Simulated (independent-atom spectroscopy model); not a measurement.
# Electron backscattering and penetration of CsRbMo₃O₁₀

Material: CsRbMo₃O₁₀, density 3.973 g/cm³ (from a DFT-relaxed cell). Monte Carlo simulation with 6000 electron tracks, free-atom Dirac elastic cross sections and the Joy-Luo stopping power; no straggling, secondaries or channelling.

Beam tilt 0° from the normal.

```
beam (keV)  backscatter coefficient  mean exit energy / beam energy  depth holding 99 % of tracks (nm)  median deposition depth (nm)  radius holding 90 % of exits (nm)
        15                     0.31                            0.69                               1400                           450                                790
        20                     0.30                            0.69                               2300                           710                               1300
        30                     0.32                            0.70                               4500                          1400                               2500
```

Run: 2.2 s of CPU time on 1 thread of Intel(R) Xeon(R) Processor @ 2.60GHz (shared host), peak memory 0.87 GiB.
